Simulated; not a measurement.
Input:

Input:
```yaml
crystal:
  lattice:
    - [2.4794517056, 0.0, 0.0]
    - [-1.2397258528, 2.1472681645, 0.0]
    - [0.0, 0.0, 8.1754921238]
  atoms:
    - { symbol: Cu, position: [0.0, 0.0, 0.0] }
    - { symbol: Cu, position: [0.0, 0.0, 0.5] }
    - { symbol: Cu, position: [0.3333333333, 0.6666666667, 0.25] }
    - { symbol: Cu, position: [0.6666666667, 0.3333333333, 0.75] }
kpoints:
  mp_grid: { grid: [19, 19, 5] }
basis: { xc_grid: 2 }
hamiltonian:
  xc: lda
  pseudopotentials: { paw: { folder: ./paw }, kind: paw }
scf:
  occupations: { method: gaussian, width: 0.1 }
relax:
  f_tol: 0.002
  max_steps: 60
  cell: { stress_tol: 0.03 }
output: { eigenvalues: true }
```

Output (shortened):

```
Pseudopotential: Cu, paw, valence charge 19
Functional definition: SPW92
Crystal: 4 atoms, lattice volume = 43.527 Å³
Basis set: ecut = 420 eV, 825 PW (Γ), exchange–correlation on 36×36×120 points (8 copies of the dense FFT grid, shifted against one another)
Bands: 46, of which v1, the nominal top of the filled ones, is band 38 counted from 1 (37 counted from 0)
Symmetry: 24 space group operations
Space group: P63/mmc (ITA 194), of the structure as read, at distance tolerance 3.5e-5 Å
k-points: 120 of 1805
SCF 1 converged in 9 iterations: F = -26222.876361 eV  dr2 = 3.70e-8
relax step   1: F+E_penalty+E_count = -26222.87636115 eV  Δ(F+E_penalty+E_count) = +0.000e0 eV  max|allowed force component| = 4.626e-18 eV/Å  Δτ_max = 0.0000 Å  P = +0.058 GPa  Ω = 43.527 Å³  (9 SCF iters, dr2 threshold 1.00e-7 eV, accepted)
Crystal: 4 atoms, lattice volume = 43.532 Å³
SCF 2 converged in 6 iterations: F = -26222.876431 eV  dr2 = 6.79e-11
relax step   2: F+E_penalty+E_count = -26222.87643087 eV  Δ(F+E_penalty+E_count) = -6.972e-5 eV  max|allowed force component| = 1.388e-17 eV/Å  Δτ_max = 0.0000 Å  P = +0.030 GPa  Ω = 43.532 Å³  energy of the carried Pulay correction = -3.616e-6 eV  (6 SCF …
Crystal: 4 atoms, lattice volume = 43.530 Å³
SCF 3 converged in 6 iterations: F = -26222.876500 eV  dr2 = 4.91e-11
relax step   3: F+E_penalty+E_count = -26222.87649964 eV  Δ(F+E_penalty+E_count) = -6.877e-5 eV  max|allowed force component| = 8.095e-18 eV/Å  Δτ_max = 0.0000 Å  P = +0.030 GPa  Ω = 43.530 Å³  energy of the carried Pulay correction = -2.790e-6 eV  (6 SCF …
Crystal: 4 atoms, lattice volume = 43.544 Å³
SCF 4 converged in 6 iterations: F = -26222.876491 eV  dr2 = 3.85e-11
relax step   4: F+E_penalty+E_count = -26222.87649122 eV  Δ(F+E_penalty+E_count) = +8.414e-6 eV  max|allowed force component| = 1.850e-17 eV/Å  Δτ_max = 0.0000 Å  P = -0.028 GPa  Ω = 43.544 Å³  energy of the carried Pulay correction = -1.130e-5 eV  (6 SCF …
Crystal: 4 atoms, lattice volume = 43.544 Å³
SCF 5 converged in 8 iterations: F = -26222.876507 eV  dr2 = 2.03e-14
relax step   5: F+E_penalty+E_count = -26222.87650696 eV  Δ(F+E_penalty+E_count) = -1.574e-5 eV  max|allowed force component| = 9.252e-18 eV/Å  Δτ_max = 0.0000 Å  P = -0.028 GPa  Ω = 43.544 Å³  stress off target by 2.87e-2 GPa  SCF on the basis re-selected at …
SCF converged after 8 iterations
Stability not checked: this state was not tested for a lower state beside it, because too few of the mixer's solves of this state at the end of the SCF gave a …
Free energy (F): -26222.876507 eV
Harris-Foulkes:  -26222.876507 eV  (|F-HF|=0.00e0)
Internal energy: -26222.871631 eV  (E = F + TS)
E sigma→0 (E₀):  -26222.874069 eV
Entropy (-TS):   -0.004876 eV (-1.219 meV/atom)
Fermi energy:    17.735415 eV
--- Per-component energies (eV) ---
  E_band       = -1370.331014
  E_kinetic    = 1057.144237
  E_local      = -17418.488246  (includes V_loc(G=0)·N_el)
  E_nonlocal   = 3569.608769
  E_hartree    = 7374.366607
  E_xc         = -278.678728
  E_vxc        = -361.284694  (∫ρ·V_xc dr)
  E_paw        = -6980.006926  (= ΣΔE_a)
  E_vpaw       = -2966.047797  (= ΣTr[D̂ρ^β])
  E_aug_tail   = 0.003527  (compensation charges beyond the density's cutoff)
  E_ewald      = -13548.619515
  E_core_change = 1.798644  (= ΣΔE_core)
  E_smearing   = -0.004876  (= −TS)
  E_closure    = 0.000000  (closes the sum)
  Σ components = -26222.876507   (vs F -26222.876507, Δ=0.00e0)
--- Forces (eV/Å), atoms counted from 1 ---
  atom   1  Cu     0.00000000     0.00000000     0.00000000
  atom   2  Cu     0.00000000     0.00000000     0.00000000
  atom   3  Cu     0.00000000     0.00000000     0.00000000
  atom   4  Cu     0.00000000     0.00000000     0.00000000
  max |Σ_I F_I| component: 1.16e-18 eV/Å
--- Stress (GPa, compression-positive) ---
       -0.028718       0.000000       0.000000
        0.000000      -0.028718       0.000000
        0.000000       0.000000      -0.027903
  P = ⅓ Tr σ = -0.0284 GPa (-0.284 kbar)
--- Band table (eV; the first three rows and the last of 120) ---
  k-point 0: bands = ["-94.2661", "-94.2577", "-94.2533", "-94.2447", "-52.1382", "-52.0659", "-52.0626", "-52.0207", "-52.0207", "-52.0123", "-52.0123", "-52.0071", "-52.0071", "-51.9986", "-51.9986", "-51.9901", "7.6445", "9.8549", "9.8604", "12.0606", …
  k-point 1: bands = ["-94.2656", "-94.2594", "-94.2515", "-94.2452", "-52.1346", "-52.0872", "-52.0413", "-52.0202", "-52.0202", "-52.0139", "-52.0139", "-52.0055", "-52.0055", "-51.9991", "-51.9991", "-51.9938", "7.7402", "9.1118", "10.6488", "12.0050", …
  k-point 2: bands = ["-94.2642", "-94.2620", "-94.2489", "-94.2466", "-52.1241", "-52.1078", "-52.0207", "-52.0188", "-52.0188", "-52.0165", "-52.0165", "-52.0043", "-52.0029", "-52.0029", "-52.0006", "-52.0006", "8.0245", "8.4881", "11.3447", "11.7970", …
  k-point 119: bands = ["-94.2410", "-94.2410", "-94.2365", "-94.2365", "-52.1172", "-52.1162", "-52.1100", "-52.1028", "-52.0953", "-52.0938", "-52.0811", "-52.0790", "-52.0396", "-52.0337", "-52.0306", "-52.0288", "13.1766", "13.1822", "13.2363", "13.2447", …
--- Relaxed structure (4 steps of the walk, 4 accepted, 1 SCFs on fresh bases) ---
  F+E_penalty+E_count = -26222.87650696 eV   max|allowed force component| = 9.252e-18 eV/Å   (the final SCF, on the basis selected at the relaxed cell)
  cell:  # Å, volume = 43.5440 Å³
    - [2.4820561914873176, 0.0, 0.0]
    - [-1.2410280957436588, 2.1495237154484697, 0.0]
    - [0.0, 0.0, 8.161588048240946]
  atoms:
    - { symbol: Cu, position: [0.0, 0.0, 0.0] }
    - { symbol: Cu, position: [0.0, 0.0, 0.5000000000000001] }
    - { symbol: Cu, position: [0.33333333333333337, 0.6666666666666669, 0.25000000000000006] }
    - { symbol: Cu, position: [0.6666666666666667, 0.33333333333333337, 0.7500000000000003] }
```

Cost: about 60 core-seconds (a rough figure) on shared cores.

Space group P6_3/mmc (dhcp (α-La type)). The workflow started from a Materials Project entry (that database holds measured and hypothetical structures alike); the Crystallography Open Database copy checked does not list it. It is not the phase usual at ambient conditions (space group No. 225). The LDA relaxation kept the symmetry of its start; its stability against distortions is not shown here. The run is not spin-polarised.

Potentials: the earlier of the program's two PAW sets. The files were generated under PBE; for other functionals the program regenerates the frozen cores, and for LDA and PBEsol the local potential too.

The program is a plane-wave DFT code.
